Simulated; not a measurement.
La:
```
CELL_PARAMETERS angstrom
      3.54012     0.00000     0.00000
     -1.77006     3.06584     0.00000
      0.00000     0.00000    26.00000
ATOMIC_POSITIONS crystal
  La 0.00000 0.00000 0.50000
```
The run is spin-polarised; directions of the spins, atom by atom: ↑.
The layer is periodic in x and y and isolated along z.

Relaxed with r²SCAN+D4.

**Question.** All from the unnamed program at the r²SCAN+D4 level (PAW), unless another level is named. Give the electronic character.

**Answer.** metallic.

**Question.** Predict the work function.

**Answer.** 3.39 eV.

Space group P6/mmm (flat triangular-type). The layer was typed in or built on a layer type; whether it exists free-standing was not checked. It is flat by the symmetry kept. The cell was relaxed with r²SCAN+D4 under the symmetry of its start; its stability against distortions is not shown here. Magnetic state: ferromagnetic, the only order run, not a proven ground state. Other orbital occupations within this spin state were not tried. The pairwise dispersion correction was not fitted to metals. Spin–orbit coupling is left out wherever it is not named.

Potentials: the later of the program's two PAW sets.
